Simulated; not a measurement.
The relaxed structure here is a generated cell of C: the first start was made by placing the elements on the sites of a structure type, and the end was not matched to a known phase here, so it may be hypothetical. Known forms of C include space group No. 194, 227.

A relaxed structure of C. Computed with PBEsol (plane waves to 420 eV, PAW, scalar-relativistic).

```xyz
4
Lattice="-2.1781 2.1781 1.2494 2.1781 -2.1781 1.2494 2.1781 2.1781 -1.2494" Properties=species:S:1:pos:R:3 pbc="T T T"
C      0.7855     0.7855     0.0000
C     -1.3926     1.3926     1.2494
C      1.3926    -1.3926     1.2494
C      1.3926     1.3926     1.2494
```

**Question.** Find the space group and the Wyckoff positions (tolerance 0.01 Å).

**Answer.** Space group I4/mmm (No. 139); a = 4.356 Å, b = 4.356 Å, c = 2.499 Å, α = 90.00°, β = 90.00°, γ = 90.00°

```
atom  site  symmetry       x       y       z
----  ----  --------  ------  ------  ------
C       8h      m.2m  0.1803  0.1803  0.0000
```

This is the AFLOW prototype A_tI8_139_h (as in C).

**Question.** Give the shortest distances between elements (the closest pairs, up to four, under 3.6 Å).

**Answer.** C–C 1.52 Å.

```yaml
volume_per_atom: 5.93 Å³
density: 3.36 g/cm³
band_gap: 2.28 eV, indirect (valence top at M, conduction bottom at 41 % of the way from Γ to Z) (no spin-orbit coupling)
smallest_direct_gap: 4.57 eV at 23 % of the way from Γ to Z
```

No spin polarisation in the result.

The run could not lose the symmetry of its start; a randomly shaken copy of 8 atoms returns to this structure.
